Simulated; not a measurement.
Ti2N:
```cif
data_N2Ti4
_chemical_formula_sum 'Ti4 N2'
_space_group_name_H-M_alt 'P 1'
_space_group_IT_number 1
_cell_length_a 5.21739
_cell_length_b 5.21739
_cell_length_c 5.21739
_cell_angle_alpha 134.051
_cell_angle_beta 134.051
_cell_angle_gamma 67.008
loop_
_space_group_symop_operation_xyz
  'x, y, z'
loop_
_atom_site_label
_atom_site_type_symbol
_atom_site_fract_x
_atom_site_fract_y
_atom_site_fract_z
_atom_site_occupancy
Ti1 Ti 0.98135 0.48135 0.50000 1
Ti2 Ti 0.23135 0.23135 0.00000 1
Ti3 Ti 0.76865 0.76865 0.00000 1
Ti4 Ti 0.51865 0.01865 0.50000 1
N1 N 0.75000 0.25000 0.50000 1
N2 N 0.00000 0.00000 0.00000 1
```

Relaxed with LDA.

Which orbitals make up the states near the Fermi level in plane-wave PAW LDA?

Within 0.5 eV of the Fermi level: Ti 3d 92 %. Projections are on Löwdin-orthogonalised atomic valence shells; empty p or d shells of many metals are not among them.

Tabulate the density of states.

States/eV per cell of 6 atoms, in 0.25 eV bins, energy from the Fermi level.

| E (eV) | total | Ti 3d | N 2p | Ti 4s |
|---|---|---|---|---|
| -7.85 | 0.00 | 0.00 | 0.00 | 0.00 |
| -7.60 | 0.00 | 0.00 | 0.00 | 0.00 |
| -7.35 | 0.00 | 0.00 | 0.00 | 0.00 |
| -7.10 | 0.00 | 0.00 | 0.00 | 0.00 |
| -6.85 | 0.44 | 0.14 | 0.24 | 0.05 |
| -6.60 | 2.92 | 0.75 | 1.61 | 0.41 |
| -6.35 | 3.62 | 0.92 | 2.05 | 0.46 |
| -6.10 | 4.22 | 1.10 | 2.45 | 0.46 |
| -5.85 | 3.38 | 0.85 | 2.01 | 0.34 |
| -5.60 | 3.41 | 0.83 | 2.05 | 0.33 |
| -5.35 | 3.78 | 0.92 | 2.34 | 0.32 |
| -5.10 | 6.74 | 1.99 | 4.31 | 0.20 |
| -4.85 | 6.01 | 1.70 | 3.98 | 0.11 |
| -4.60 | 5.59 | 1.38 | 3.89 | 0.06 |
| -4.35 | 4.93 | 1.18 | 3.49 | 0.03 |
| -4.10 | 1.91 | 0.44 | 1.38 | 0.01 |
| -3.85 | 0.75 | 0.18 | 0.54 | 0.00 |
| -3.60 | 0.32 | 0.08 | 0.21 | 0.02 |
| -3.35 | 0.14 | 0.06 | 0.03 | 0.05 |
| -3.10 | 0.23 | 0.10 | 0.02 | 0.08 |
| -2.85 | 0.36 | 0.16 | 0.04 | 0.13 |
| -2.60 | 0.73 | 0.36 | 0.08 | 0.24 |
| -2.35 | 1.32 | 0.72 | 0.11 | 0.42 |
| -2.10 | 1.80 | 1.09 | 0.10 | 0.54 |
| -1.85 | 3.39 | 2.37 | 0.11 | 0.77 |
| -1.60 | 4.31 | 3.35 | 0.11 | 0.67 |
| -1.35 | 5.21 | 4.27 | 0.12 | 0.56 |
| -1.10 | 6.94 | 5.96 | 0.16 | 0.46 |
| -0.85 | 5.62 | 4.84 | 0.14 | 0.31 |
| -0.60 | 5.18 | 4.47 | 0.14 | 0.20 |
| -0.35 | 2.66 | 2.48 | 0.09 | 0.02 |
| -0.10 | 2.32 | 2.15 | 0.08 | 0.03 |
| 0.15 | 2.53 | 2.32 | 0.10 | 0.06 |
| 0.40 | 3.15 | 2.89 | 0.12 | 0.08 |
| 0.65 | 5.66 | 5.21 | 0.13 | 0.17 |
| 0.90 | 5.13 | 4.73 | 0.15 | 0.12 |
| 1.15 | 5.15 | 4.79 | 0.16 | 0.09 |
| 1.40 | 4.01 | 3.71 | 0.17 | 0.05 |
| 1.65 | 6.10 | 5.65 | 0.24 | 0.08 |
| 1.90 | 5.21 | 4.83 | 0.21 | 0.06 |
| 2.15 | 6.08 | 5.70 | 0.22 | 0.05 |
| 2.40 | 6.56 | 6.16 | 0.25 | 0.04 |
| 2.65 | 8.88 | 8.28 | 0.41 | 0.06 |
| 2.90 | 8.97 | 8.28 | 0.45 | 0.09 |
| 3.15 | 6.67 | 6.10 | 0.34 | 0.10 |
| 3.40 | 7.84 | 7.01 | 0.46 | 0.16 |

Space group I4_1/amd (anti-anatase). The workflow started from a Materials Project entry (that database holds measured and hypothetical structures alike); the Crystallography Open Database files this formula in space group No. 141, but the cells were not matched. Its standing as an ambient phase is unchecked. The cell was relaxed with LDA under the symmetry of its start; whether a distortion lowers the energy is not shown. No spin polarisation was allowed.

Potentials: the later of the program's two PAW sets.
